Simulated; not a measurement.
With the unnamed program at the r²SCAN level (PAW), LiNbO3 in the trigonal phase (R-3c; Li on 6a, Nb on 6b, O on 18e) relaxes to a = 5.184 Å, c = 13.689 Å. Li has 3 nearest neighbours from 1.96 Å (trigonal planar); Nb has 6 nearest neighbours from 1.98 Å (octahedral). Its formation energy from the elements is -2.74 eV/atom, with no fitted shifts.

The Kohn–Sham gap is 2.98 eV (indirect). HSE06 on the same cell gives 3.94 eV. Gap from r²SCAN with spin–orbit coupling: 2.98 eV. The electron mass is 0.34, 0.56, 6.8 mₑ (principal values). The hole mass is 1.4, 2.0, 2.1 mₑ (principal values).

An equation-of-state fit gives a bulk modulus of 158 GPa. The relaxed-ion elastic constants in GPa are C11 = 294, C12 = 72.7, C13 = 104, C14 = -32.7, C33 = 283, C44 = 113. The elastic constants imply a Debye temperature near 707 K. Perturbation theory gives ε∞ = 5.54 (xx = yy), 6.11 (zz). Born charges are Li +1.12, Nb +8.49, O -3.20 e. Without the LO–TO term the highest mode at Γ lies at 883 cm⁻¹. Bader charges are Li +0.91, Nb +2.92, O -1.28 e.

The first step of the workflow began from a Materials Project structure, measured or hypothetical; the Crystallography Open Database files this formula in space group No. 167, but the cells were not matched. It is not the phase usual at ambient conditions (space group No. 161). Symmetry was held in the r²SCAN relaxation. At this level the phase is dynamically unstable (imaginary phonons). The run is not spin-polarised. The references are the lowest solids computed at this level, not always the standard phases (solids in place of the gases). Scalar-relativistic: spin–orbit coupling is off unless named, which matters more the heavier the elements.

Potentials: the earlier of the program's two PAW sets. The files were generated under PBE; for other functionals the program regenerates the frozen cores, and for LDA and PBEsol the local potential too.
